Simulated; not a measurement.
## LaF: balancing the decomposition

Level of theory: DFT PBE, scalar-relativistic, plane waves, PAW. Settings: cutoff 420 eV, Γ-centred meshes spaced at most about 0.3 Å⁻¹, and about 0.25 Å⁻¹ or finer for metals (2π included), Gaussian smearing. No spin polarisation.

The zero of energy is the elements' standard structures at the same level (F₂ as a molecule); no fitted shifts are applied.

Temperature and zero-point effects are left out.

A trial structure of LaF (reached from: SrS type (Fm-3m); relaxed: space group Fm-3m (No. 225), a = 5.328 Å) has a formation energy of -2.367 eV/atom. At its composition the lowest mixture among the elements and 1 reference phase computed alike (others may be missing) consists of these:

```tsv
phase	source	ΔE_f (eV/atom)
La (solid)	element	0.000
LaF3 (P-3c1)	Materials Project	-4.139
```

Question: Write the balanced decomposition and find its energy per atom, per formula unit and per mole of formula units.

Answer: Balancing La and F gives 3 LaF → 2 La + LaF3. The left side holds 6 atoms, and the products take 2/6 (La) and 4/6 (LaF3) of them. The mixture therefore lies at 2/6 × (0.000) + 4/6 × (-4.139) = -2.759 eV/atom. The reaction energy is -2.759 − (-2.367) = -0.392 eV/atom. Times 2 atoms that is -0.784 eV per LaF, and times 96.485 it is -76 kJ per mole of LaF. Decomposition is downhill, so the trial structure is unstable against this mixture.
